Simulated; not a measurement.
Task: Nd₂HgS₄ (spinel, Fd-3m) is relaxed with PBE in a plane-wave PAW code. What lattice parameters of the conventional cell result?

Result: a = 11.590 Å.

These are the values of the symmetrised cell.

Task: Give the free coordinates with the occupied sites.

Result: In one choice of origin and axes:

```
atom  site  symmetry       x       y       z
----  ----  --------  ------  ------  ------
Nd     16c      .-3m  0.1250  0.1250  0.1250
Hg      8b      -43m  0.5000  0.5000  0.5000
S      32e       .3m  0.3682  0.3682  0.3682
```

Task: Is it a metal or does it have a gap at this level?

Result: No gap at this level.

The start of the workflow was typed in or built on a structure type; neither database checked (COD, Materials Project) lists it. Whether it is the stable phase at ambient conditions was not checked. The cell was relaxed with PBE under the symmetry of its start; its stability against distortions is not shown here. Magnetic state: ferromagnetic, the only order run, not a proven ground state. The 4f shell is in the valence, and the state reached may lie above the lowest one. No Hubbard U is applied. The charges balance as Nd³⁺, Hg²⁺ and S²⁻, so a real gap is to be expected; its absence here is most likely a failure of PBE without U, which tends to leave a part-filled 4f shell at the Fermi level. Spin–orbit coupling is left out wherever it is not named.

Potentials: the later of the program's two PAW sets.
